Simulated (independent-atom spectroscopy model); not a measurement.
**X-ray reflectivity of ZrN / Al₂O₃**

Simulated: specular X-ray reflectivity by Parratt recursion with Névot-Croce roughness and Henke factors; no beam divergence or background; θ is the grazing angle of incidence, not 2θ. Photon energy 8047.8 eV; layers from the top.

| layer | density (g/cm³) | thickness (nm) | roughness of its top (nm) |
| --- | --- | --- | --- |
| ZrN | 6.76 | 12.6 | 0.55 |
| Al₂O₃ | 3.95 | substrate | 0.86 |

(θ (°), log₁₀ R): (0.100, -0.01), (0.150, -0.02), (0.200, -0.03), (0.250, -0.04), (0.300, -0.11), (0.350, -0.27), (0.400, -0.63), (0.450, -1.26), (0.500, -1.93), (0.550, -1.87), (0.600, -1.82), (0.650, -1.97), (0.700, -2.27), (0.750, -2.69), (0.800, -2.94), (0.850, -2.86), (0.900, -2.81), (0.950, -2.88), (1.000, -3.07), (1.050, -3.36), (1.100, -3.62), (1.150, -3.67), (1.200, -3.61), (1.250, -3.62), (1.300, -3.72), (1.350, -3.91), (1.400, -4.13), (1.450, -4.29), (1.500, -4.33), (1.550, -4.32), (1.600, -4.37), (1.650, -4.48), (1.700, -4.64), (1.750, -4.81), (1.800, -4.92), (1.850, -4.98), (1.900, -5.01), (1.950, -5.08), (2.000, -5.19), (2.050, -5.33)

The reflectivity stays below one half from 0.4° on. Away from its ends the grid shows 3 minima deeper than 0.02 in log₁₀ R, and log₁₀ R is -5.3 at 2.05°.
